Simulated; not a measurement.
### Question
A sheet of C₄H (lonsdaleite (0001) sheet of 4 bilayers with hydrogen on both faces, P-6m2 in the vacuum cell, 10 atoms) is relaxed with PBE in a plane-wave PAW code. What in-plane lattice and thickness result?

### Answer
a = 2.518 Å; 8.96 Å between the outermost nuclei.

Band gap: 2.50 eV (direct). Valence-band maximum: at Γ. Conduction-band minimum: at Γ. Ionisation potential (Kohn–Sham): 3.39 eV. Electron affinity (Kohn–Sham): 0.89 eV. Electron effective mass, in the valley at Γ: 1.2 mₑ. Hole effective mass, in the valley at Γ: band 1: 0.65 mₑ; band 2: 0.27 mₑ.

The layer was typed in or built on a layer type; whether it exists free-standing was not checked. The PBE relaxation kept the symmetry of its start; whether a distortion lowers the energy is not shown.

Potentials: the later of the program's two PAW sets.
